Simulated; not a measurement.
CaO (rock salt, Fm-3m) at seven volumes, DFT-HSE06 with PAW potentials, scaled uniformly. One row is withheld.

```tsv
V (Å³/atom)	P (GPa)
12.565	13.25
12.979	8.11
13.393	3.73
13.807	0.00
14.221	-3.17
14.636	?
15.050	-8.20
```

Problem. Fit the shown pressures and predict the withheld one.

Solution. P = (3/2)B₀(x^(7/2) − x^(5/2))[1 + (3/4)(B′ − 4)(x − 1)] with x = (V₀/V)^(2/3). Least squares on the six rows gives V₀ = 13.808 Å³/atom, B₀ = 115 GPa, B′ = 4.32. At V = 14.636, x = 0.9619 and P = -5.91 GPa. The run itself gave -5.89 GPa.

The HSE06 relaxation kept the symmetry of its start.

Potentials: the later of the program's two PAW sets.
